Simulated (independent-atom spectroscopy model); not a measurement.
Model calculation of the angle-resolved photoelectron peak ratio of a uniform film on a substrate, with effective attenuation lengths from TPP-2M inelastic mean free paths (nominal band gaps) corrected for elastic scattering by the single-scattering albedo, Dirac-Hartree-Slater cross sections, magic-angle geometry in the dipole approximation. Angles are from the surface normal. Film C (2.08 g/cm³) on MgO (3.58 g/cm³), photon energy 1486.7 eV, peaks C 1s (film) and Mg 1s (substrate).

Attenuation lengths: 2.89 nm for the film peak in the film, 0.646 nm for the substrate peak in the film and 0.545 nm in the substrate.

Question: The model is R = R∞·[1 − exp(−d/(L_f cos θ))]/exp(−d/(L_s cos θ)), with L_f and L_s the lengths of the film and substrate peaks in the film, and R∞ = 0.8945 the ratio of the two bulk signals. How thick is the film?

```
emission angle (°)  film/substrate ratio
                 0                  60.0
                10                  65.0
                20                  83.7
                30                   133
                40                   285
```

Answer: d = 3.0 nm. At normal emission 1 − exp(−d/L_f) = 0.646 and exp(−d/L_s) = 0.00963, which gives R ≈ 60.0.
